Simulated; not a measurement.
**SrB6, single run**

Input:

```yaml
crystal:
  lattice:
    - [4.02187821, 0.13960984, -0.02097045]
    - [0.13960984, 4.167661, -0.06279964]
    - [-0.02097045, -0.06279964, 4.21107906]
  atoms:
    - { symbol: Sr, position: [0.020056, 0.97412, 0.966032] }
    - { symbol: B, position: [0.490347, 0.483842, 0.265839] }
    - { symbol: B, position: [0.533022, 0.440801, 0.812909] }
    - { symbol: B, position: [0.180409, 0.459257, 0.502747] }
    - { symbol: B, position: [0.79725, 0.512364, 0.469886] }
    - { symbol: B, position: [0.502099, 0.205375, 0.452276] }
    - { symbol: B, position: [0.494172, 0.754212, 0.542534] }
kpoints:
  mp_grid: { grid: [5, 4, 4], shift: [0.5, 0.0, 0.0] }
magnetization:
  spin_polarized: false
scf:
  occupations: { method: gaussian, width: 0.05 }
hamiltonian:
  pseudopotentials: { kind: paw }
  xc: r2scan
basis:
  ecutwfc: 500
output:
  forces: true
  stress: true
  eigenvalues: true
  write_density: true
  write_potential: true
  elf: true
  volumetric_format: npy
```

The command:

```bash
dft run input.yaml --threads 1 --pin off --max-ram 2560MiB --backend cpu --events-out ev --progress --plain --runs-dir out
```

Origin of the cell: a known structure type with other elements, at an estimated volume, so it need not be a known compound.

Output (shortened):

```
Pseudopotentials: kind: paw
Pseudopotential: Sr, paw, valence charge 10, recommended cutoff 500 eV (meta_gga), Sr.paw
Pseudopotential: B, paw, valence charge 3, recommended cutoff 500 eV (meta_gga), B.paw
Functional definition: r2SCAN
  exchange = r2scan_x(k0 = k0, k1 = k1, a1 = a1)
  correlation = r2scan_c
Crystal: 7 atoms, lattice volume = 70.486 Å³
Basis set: ecut = 500 eV, 1801 PW (Γ), exchange–correlation on 120×128×128 points (64 copies of the dense FFT grid, shifted against one another)
Bands: 21, of which v1, the nominal top of the filled ones, is band 14 counted from 1 (13 counted from 0)
Symmetry: 1 space group operations
Space group: P1 (ITA 1), of the structure as read, at distance tolerance 4.1e-5 Å
[… 7 lines left out …]
Initial density: superposition of atomic densities (neutral atoms: chi_scale 0, normalization atom), corrected by the library's trained network
Functional: x = r2scan, c = r2scan; τ floored in thin density (d = 2e-4 eV/Å³)
SCF iter   1: F=—  HF=-4493.850999 eV  Δρ=6.92e-3  dr2=3.14e-2  dr2_τ=1.15e0  defer=9
SCF iter   2: F=—  HF=-4493.965550 eV  Δρ=4.45e-3  dr2=8.13e-3  dr2_τ=3.55e-4  defer=85
SCF iter   3: F=—  HF=-4493.969009 eV  Δρ=9.07e-4  dr2=4.57e-4  dr2_τ=1.07e-4  defer=85
SCF iter   4: F=—  HF=-4493.969071 eV  Δρ=2.16e-4  dr2=3.35e-5  dr2_τ=1.82e-6  defer=85
SCF iter   5: F=—  HF=-4493.969080 eV  Δρ=4.81e-5  dr2=2.25e-6  dr2_τ=9.07e-8  defer=85
SCF iter   6: F=—  HF=-4493.969081 eV  Δρ=1.23e-5  dr2=1.99e-7  dr2_τ=5.05e-9  defer=85
SCF iter   7: F=-4493.969081 eV  HF=-4493.969081 eV  Δρ=3.53e-6  dr2=1.49e-8  dr2_τ=1.10e-9
SCF 1 converged in 7 iterations: F = -4493.969081 eV  dr2 = 1.49e-8
SCF converged after 7 iterations
Free energy (F): -4493.969081 eV
Harris-Foulkes:  -4493.969081 eV  (|F-HF|=1.76e-9)
Internal energy: -4493.968407 eV  (E = F + TS)
E sigma→0 (E₀):  -4493.968744 eV
Entropy (-TS):   -0.000674 eV (-0.096 meV/atom)
Fermi energy:    9.644177 eV
--- Per-component energies (eV) ---
  E_band       = -32.991714
  E_kinetic    = 559.334669
  E_local      = -760.211775  (includes V_loc(G=0)·N_el)
  E_nonlocal   = 272.591502
  E_hartree    = 183.566388
  E_xc         = -358.195119
  E_vxc        = -433.989839  (∫ρ·V_xc dr)
  E_paw        = -3197.196429  (= ΣΔE_a)
  E_vpaw       = -59.386332  (= ΣTr[D̂ρ^β])
  E_aug_tail   = -0.000011  (compensation charges beyond the density's cutoff)
  E_vtau       = 21.537226  (kinetic-family band-sum trace: ∫τ·v_τ [+ j·A + Jᵃ·Aᵃ] dr)
  E_ewald      = -1193.600943
  E_core_change = -0.256689  (= ΣΔE_core)
  E_smearing   = -0.000674  (= −TS)
  Σ components = -4493.969081   (vs F -4493.969081, Δ=0.00e0)
--- Forces (eV/Å), atoms counted from 1 ---
  atom   1  Sr    -0.170585     0.083652     0.760294
  atom   2  B     -1.254536     3.197996   -11.535728
  atom   3  B     -1.843920     1.937483     0.060611
  atom   4  B      2.449438     2.218651     0.878501
  atom   5  B      1.731753    -3.224423     3.498262
  atom   6  B      0.984254    -8.664450     7.229875
  atom   7  B     -1.896402     4.451075    -0.891833
  max |Σ_I F_I| component: 1.84e-5 eV/Å
--- Stress (GPa, compression-positive) ---
       29.658504     -14.575185       2.394018
      -14.575185      24.633653      -2.841160
        2.394018      -2.841160      13.092542
  P = ⅓ Tr σ = 22.4616 GPa (224.616 kbar)
```

Caveats: the given cell is far from equilibrium, with atoms too close or a volume far off; the k mesh is coarse if the cell is a metal.

The run took 8.9 s on 1 thread of Intel(R) Xeon(R) 6975P-C (Granite Rapids), on a shared host, peak memory 0.55 GiB, from the program's own first density.
